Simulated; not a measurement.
SiC (6H polytype, P6_3mc) at seven volumes, PBE (plane waves, PAW), shape and atoms relaxed at each. One row is withheld.

| V (Å³/atom) | P (GPa) | gap on the k-mesh (eV) |
|---|---|---|
| 9.554 | 24.17 | 2.01 |
| 9.869 | 14.90 | 2.02 |
| 10.183 | 6.90 | 2.02 |
| 10.498 | 0.00 | 2.03 |
| 10.813 | -5.95 | 2.04 |
| 11.128 | ? | ? |
| 11.443 | -15.48 | 2.05 |

### Question
Fit the shown pressures and predict the withheld one.

### Answer
P = (3/2)B₀(x^(7/2) − x^(5/2))[1 + (3/4)(B′ − 4)(x − 1)] with x = (V₀/V)^(2/3). Least squares on the six rows gives V₀ = 10.498 Å³/atom, B₀ = 213 GPa, B′ = 3.94. At V = 11.128, x = 0.9619 and P = -11.07 GPa. The run itself gave -11.07 GPa.

### Question
Do the same for the gap.

### Answer
A parabola in y = ln(V/V₀) gives E_g = 2.03 + (0.2)y + (0)y² eV; at y = 0.0583 that is 2.04 eV. The run gave 2.04 eV.

The workflow started from a Materials Project entry (that database holds measured and hypothetical structures alike). The cell was relaxed with PBE under the symmetry of its start; whether a distortion lowers the energy is not shown.

Potentials: the earlier of the program's two PAW sets.
